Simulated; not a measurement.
Is this Si₆B stable against decomposition?

Level of theory: DFT PBE, scalar-relativistic, plane waves, PAW. All cells share a 420 eV cutoff and Γ-centred k meshes spaced about 0.3 Å⁻¹ or finer (0.25 for metals, 2π included). No spin polarisation.

Energies over the elements count from the elements' standard structures at the same level, with no fitted energy shifts.

These are static total energies at zero pressure.

The competitors are the elements and 2 reference phases of this chemical system (from databases or known types: SiB3, SiB6), relaxed at the same level; other known phases may be missing.

The candidate was reached from: a cell proposed by chemical analogy.

```
Si B
1.0
     4.88322    2.81933    3.02458
    -4.88322    2.81933    3.02458
     0.00000   -5.63866    3.02458
Si B
12 2
Direct
  0.40063 0.14386 0.02220
  0.59937 0.85614 0.97780
  0.60491 0.74144 0.31050
  0.39509 0.25856 0.68949
  0.02220 0.40063 0.14386
  0.97780 0.59937 0.85614
  0.68949 0.39509 0.25856
  0.31050 0.60491 0.74144
  0.14386 0.02220 0.40063
  0.85614 0.97780 0.59937
  0.25856 0.68949 0.39509
  0.74144 0.31050 0.60491
  0.09697 0.09697 0.09697
  0.90303 0.90303 0.90303
```

Problem. Is it stable, and against what?

Solution. Not stable. Its formation energy is 0.134 eV/atom. The lowest competing mixture at this composition is this:

```csv
phase,space group,source,share of atoms,ΔE_f (eV/atom)
Si,-,element,0.8095,-0.0007
SiB3,Imma (No. 74),Materials Project,0.1905,-0.040
```

The lowest database cell of Si (-0.0007) lies slightly below the reference, hence the non-zero entry.

The mixture lies at -0.008 eV/atom, and the candidate lies 142 meV/atom above it. The candidate matches no cell in the subsets of the Crystallography Open Database and the Materials Project at hand. It is metastable at best. Phonons aren't part of this comparison. It holds Si–Si bonds in all directions (shortest 2.35 Å) and B–B pairs (shortest 1.76 Å).
